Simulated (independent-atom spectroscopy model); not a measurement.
## Angle-resolved photoemission from 0.71 nm CuO on MgO

Model calculation of the angle-resolved photoelectron peak ratio of a uniform film on a substrate, with effective attenuation lengths from TPP-2M inelastic mean free paths (nominal band gaps) corrected for elastic scattering by the single-scattering albedo, Dirac-Hartree-Slater cross sections, magic-angle geometry in the dipole approximation. Angles are from the surface normal. Film CuO (5.65 g/cm³) on MgO (3.58 g/cm³), photon energy 9251.7 eV, peaks Cu 1s (film) and Mg 1s (substrate).

Attenuation lengths: 0.587 nm for the film peak in the film, 9.85 nm for the substrate peak in the film and 12.8 nm in the substrate.

The ratio is R = R∞·[1 − exp(−d/(L_f cos θ))]/exp(−d/(L_s cos θ)), with L_f and L_s the first two lengths and R∞ = 0.9163 the ratio of the bulk signals, which holds the third.

```csv
emission angle (°),film/substrate ratio
0,0.691
10,0.697
20,0.716
30,0.750
40,0.799
45,0.831
50,0.869
55,0.913
```
